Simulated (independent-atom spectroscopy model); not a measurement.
X-ray reflectivity of BN / Cu / La₂O₃ / Si

Simulated: specular X-ray reflectivity by Parratt recursion with Névot-Croce roughness and Henke factors; no beam divergence or background; θ is the grazing angle of incidence, not 2θ. Photon energy 8047.8 eV; layers from the top.

| layer | density (g/cm³) | thickness (nm) | roughness of its top (nm) |
| --- | --- | --- | --- |
| BN | 2.06 | 3.38 | 0.5 |
| Cu | 8.31 | 3.35 | 0.97 |
| La₂O₃ | 6.2 | 54.1 | 0.77 |
| Si | 2.33 | substrate | 0.82 |

```
θ (°)  log₁₀ R
 0.07     0.00
 0.09    -0.01
 0.11    -0.01
 0.13    -0.01
 0.15    -0.01
 0.17    -0.01
 0.19    -0.02
 0.21    -0.02
 0.23    -0.03
 0.25    -0.04
 0.27    -0.05
 0.29    -0.07
 0.31    -0.12
 0.33    -0.22
 0.35    -0.39
 0.37    -0.56
 0.39    -0.72
 0.41    -0.87
 0.43    -0.98
 0.45    -1.19
 0.47    -1.23
 0.49    -1.40
 0.51    -1.59
 0.53    -1.57
 0.55    -1.76
 0.57    -1.99
 0.59    -1.93
 0.61    -2.06
 0.63    -2.39
 0.65    -2.32
 0.67    -2.31
 0.69    -2.64
 0.71    -2.78
 0.73    -2.58
 0.75    -2.70
 0.77    -3.08
 0.79    -2.94
 0.81    -2.79
 0.83    -3.02
 0.85    -3.29
 0.87    -3.02
 0.89    -2.99
 0.91    -3.31
 0.93    -3.36
 0.95    -3.12
 0.97    -3.24
 0.99    -3.60
 1.01    -3.44
 1.03    -3.32
 1.05    -3.58
 1.07    -3.86
 1.09    -3.59
 1.11    -3.62
 1.13    -4.04
 1.15    -4.04
 1.17    -3.82
 1.19    -4.05
 1.21    -4.55
 1.23    -4.19
 1.25    -4.15
```

The reflectivity stays below one half from 0.35° on. Away from its ends the grid shows 10 minima deeper than 0.02 in log₁₀ R, and log₁₀ R is -4.1 at 1.25°. Above the critical angle this step would barely resolve the fastest fringes.
